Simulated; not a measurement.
## One atom moved over a plane in ZnAgF₃

The calculation used DFT r2SCAN, scalar-relativistic, plane waves, PAW. Cutoff 500 eV, Γ-centred 8×8×8 k-points, Gaussian smearing of 0.05 eV. No spin polarisation. Energies are free energies at this smearing, counted from the undisturbed cell; pressure is positive in compression.

Reference structure (as given, not relaxed at this level; it stands at 8.4 GPa, and it needn't be the usual structure):

```xyz
5
Lattice="3.8900 0.0000 0.0000 0.0000 3.8900 0.0000 0.0000 0.0000 3.8900" Properties=species:S:1:pos:R:3 pbc="T T T"
Zn    1.9450    1.9450    1.9450
Ag    0.0000    0.0000    0.0000
F     1.9450    1.9450    0.0000
F     0.0000    1.9450    1.9450
F     1.9450    0.0000    1.9450
```

Atom 3 (F) is moved by p along (0.707, 0.707, 0.000) and q along (0.000, 0.000, 1.000) (Å), all else fixed. Points are written (p, q). At 8 GPa the given cell is far from its own equilibrium, so these figures belong to a strongly strained crystal.

Energy above the undisturbed cell in eV/cell (a dash: not computed):

```csv
p \ q,-0.300,-0.150,0.000,0.150,0.300
-0.300,0.96,0.25,0.05,0.25,0.96
-0.150,1.01,0.22,0.01,0.22,1.01
0.000,1.03,0.22,0.00,0.22,1.03
0.150,1.01,0.22,0.01,0.22,1.01
0.300,0.96,0.25,0.05,0.25,0.96
```

Pressure in GPa:

| p \ q | -0.300 | -0.150 | 0.000 | 0.150 | 0.300 |
| --- | --- | --- | --- | --- | --- |
| -0.300 | 16.2 | 10.2 | 8.4 | 10.2 | 16.2 |
| -0.150 | 16.9 | 10.4 | 8.4 | 10.4 | 16.9 |
| 0.000 | 17.1 | 10.4 | 8.4 | 10.4 | 17.1 |
| 0.150 | 16.9 | 10.4 | 8.4 | 10.4 | 16.9 |
| 0.300 | 16.2 | 10.2 | 8.4 | 10.2 | 16.2 |

Gap on the k-mesh in eV:

```
 p \ q  -0.300  -0.150  0.000  0.150  0.300
-0.300    1.67    1.86   1.88   1.86   1.67
-0.150    1.46    1.80   1.86   1.80   1.46
 0.000    1.39    1.73   1.85   1.73   1.39
 0.150    1.46    1.80   1.86   1.80   1.46
 0.300    1.67    1.86   1.88   1.86   1.67
```

Many cubic perovskites lower their energy by tilts or polar distortions; a scan of this one displacement doesn't rule them out.

Cost: 9 runs of about 3.3 core-minutes in all, on Oxide Virtual Turin-like Processor (Zen 5) (shared hosts).